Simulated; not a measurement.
## Pa: frozen-core PAW against all-electron methods

```
Pa
1.0
    -1.96479    1.96479    1.58405
     1.96479   -1.96479    1.58405
     1.96479    1.96479   -1.58405
Pa
1
Direct
  0.00000 0.00000 0.00000
```

Structure from Materials Project entry mp-62 (possibly hypothetical), not relaxed further.

Semilocal functionals without a Hubbard term describe localised f shells poorly; where the shell is localised, the real material differs.

Spin–orbit coupling is left out, though it moves levels of the heavy atoms by tenths of an eV or more.

Methods: DFT, LDA, PAW with the program's default frozen-core files, scalar-relativistic; DFT, LDA, all-electron PAW with datasets made for the crystal, scalar-relativistic; DFT, LDA, all-electron LAPW, scalar-relativistic.

For PAW: a Γ-centred 13×13×13 k mesh, Fermi–Dirac smearing of 0.05 eV, cutoff 420 eV, no spin polarisation; the PAW files were made with PBE, and the program remakes their frozen cores for this functional. The crystal-made all-electron datasets (AE datasets) take a cutoff of 300 eV at this cell. LAPW targets a basis error of 1 meV/atom. The runs share mesh, smearing and spin set-up. Plane-wave (PAW) pressures include the program's estimate of the Pulay term.

Stress and pressure are positive in compression.

Spin–orbit coupling is left out, which moves gradients at and beside heavy atoms by some per cent and at worst by a factor of two.

In a metal, gradients converge slowly with the k mesh: the values move by tens of per cent from one mesh to another, at times in sign, so only the comparison on one mesh counts.

Levels count from the Fermi level.

| quantity | PAW | AE datasets | LAPW |
| --- | --- | --- | --- |
| pressure (GPa) | -6.19 | -6.14 | -6.14 |
| stress xx (GPa) | -6.44 | -6.39 | -6.39 |
| stress zz (GPa) | -5.69 | -5.65 | -5.65 |
| highest filled level at Z (eV) | -1.695 | -1.699 | -1.699 |
| lowest empty level at Z (eV) | 0.428 | 0.429 | 0.429 |
| highest filled level at X (eV) | -0.516 | -0.518 | -0.518 |
| lowest empty level at X (eV) | 0.199 | 0.202 | 0.202 |
| highest filled level at P (eV) | -18.282 | -18.283 | -18.283 |
| lowest empty level at P (eV) | 0.019 | 0.017 | 0.017 |
| largest principal field gradient Vzz at Pa (10²¹ V/m²) | 22.67 | 22.10 | – |

PAW's pressure differs from the LAPW value by -0.04 GPa.

Run times: 3 timed runs behind this needed 12 to 32 s of wall time each, on one thread (processor not recorded). The program was a development build.
